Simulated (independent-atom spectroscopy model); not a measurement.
Data sheet for Sr₂CuO₃ from an independent-atom model

Density 5.506 g/cm³ (from a cell in the Crystallography Open Database); formula mass 287 g/mol; mass fractions Sr 61.1 %, Cu 22.2 %, O 16.7 %.

**Neutron scattering length density.** Calculated from tabulated bound coherent scattering lengths (real part) and cross sections, with absorption scaled as 1/v; nuclear scattering only.

Wavelength 2.5 Å.

- Scattering length density: 4.53 × 10⁻⁶ Å⁻²
- Critical q: 0.0151 Å⁻¹
- Absorption coefficient: 0.102 cm⁻¹
- Incoherent coefficient: 0.00775 cm⁻¹
- N × coherent cross section (no crystal structure): 0.376 cm⁻¹
- 1/e length, absorption and incoherent: 91.2 mm
- X-ray scattering length density at Cu Kα (rₑNΣf₁, Henke): 41.2 × 10⁻⁶ Å⁻²

**Ion backscattering.** Simulated ion backscattering from a thin film (Rutherford cross sections with L'Ecuyer screening, mean atomic weights, no energy loss or resonances); ideal resolution, and atoms about as light as the ion give no peak.

Conditions: 1 MeV ⁴He ions, scattering angle 170°.

```csv
energy (keV),assignment,relative intensity,kinematic factor,cross section (b/sr)
362,O,5.9,0.3625,0.296
779,Cu,29.1,0.7785,4.35
834,Sr,100.0,0.8340,7.47
```
